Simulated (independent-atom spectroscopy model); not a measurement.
X-ray reflectivity of NbN / InP / CaF₂ / Al₂O₃

Model calculation of the specular X-ray reflectivity by Parratt recursion with Névot-Croce roughness and Henke factors; no beam divergence or background; θ is the grazing angle of incidence, not 2θ. Photon energy 8047.8 eV; layers from the top.

```
layer  density (g/cm³)  thickness (nm)  roughness of its top (nm)
  NbN             7.27            15.6                       0.87
  InP             4.56             2.9                       0.57
 CaF₂             2.76            46.4                       0.18
Al₂O₃             3.95       substrate                       0.61
```

(θ (°), log₁₀ R): (0.070, -0.01), (0.090, -0.01), (0.110, -0.01), (0.130, -0.02), (0.150, -0.02), (0.170, -0.02), (0.190, -0.03), (0.210, -0.03), (0.230, -0.04), (0.250, -0.05), (0.270, -0.06), (0.290, -0.06), (0.310, -0.09), (0.330, -0.11), (0.350, -0.15), (0.370, -0.25), (0.390, -0.37), (0.410, -0.66), (0.430, -1.13), (0.450, -1.56), (0.470, -1.85), (0.490, -1.40), (0.510, -1.44), (0.530, -1.46), (0.550, -1.42), (0.570, -1.65), (0.590, -1.94), (0.610, -2.01), (0.630, -2.40), (0.650, -2.75), (0.670, -2.45), (0.690, -2.63), (0.710, -2.56), (0.730, -2.34), (0.750, -2.48), (0.770, -2.64), (0.790, -2.51), (0.810, -2.64), (0.830, -2.97), (0.850, -2.89), (0.870, -2.93), (0.890, -3.37), (0.910, -3.35), (0.930, -3.28), (0.950, -3.75), (0.970, -3.67), (0.990, -3.40), (1.010, -3.62), (1.030, -3.54), (1.050, -3.27)

The reflectivity stays below one half from 0.39° on. Away from its ends the grid shows 9 minima deeper than 0.02 in log₁₀ R, and log₁₀ R is -3.3 at 1.05°. Above the critical angle this step would barely resolve the fastest fringes.
